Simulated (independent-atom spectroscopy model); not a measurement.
Model calculation of the specular X-ray reflectivity by Parratt recursion with Névot-Croce roughness and Henke factors; no beam divergence or background; θ is the grazing angle of incidence, not 2θ. Photon energy 8047.8 eV (λ = 1.5406 Å).

Question: A film of IrO₂ lies on Al₂O₃ (density 3.95 g/cm³, roughness 0.51 nm). What thickness, density and surface roughness give this curve?

(θ (°), log₁₀ R): (0.090, -0.02), (0.130, -0.02), (0.170, -0.03), (0.210, -0.04), (0.250, -0.05), (0.290, -0.07), (0.330, -0.09), (0.370, -0.14), (0.410, -0.28), (0.450, -0.93), (0.490, -0.89), (0.530, -1.27), (0.570, -1.79), (0.610, -1.47), (0.650, -1.64), (0.690, -2.29), (0.730, -2.18), (0.770, -1.95), (0.810, -2.17), (0.850, -2.79), (0.890, -2.65), (0.930, -2.38), (0.970, -2.51), (1.010, -3.05), (1.050, -3.17), (1.090, -2.79), (1.130, -2.79), (1.170, -3.17), (1.210, -3.64), (1.250, -3.24), (1.290, -3.09), (1.330, -3.29), (1.370, -3.82), (1.410, -3.76), (1.450, -3.44), (1.490, -3.46), (1.530, -3.82), (1.570, -4.24), (1.610, -3.87), (1.650, -3.71)

Answer: The curve was made with thickness 23.4 nm, density 10.23 g/cm³ and roughness 0.41 nm. In a fit the fringe spacing fixes the thickness, the fringe contrast, and the critical angle where the film's is the higher one, the density, and the decay at high angle the roughness. Three successive clear minima on this grid, from 1.21° to 1.57°, give λ/(2Δsin θ) ≈ 25 nm without a refraction correction.
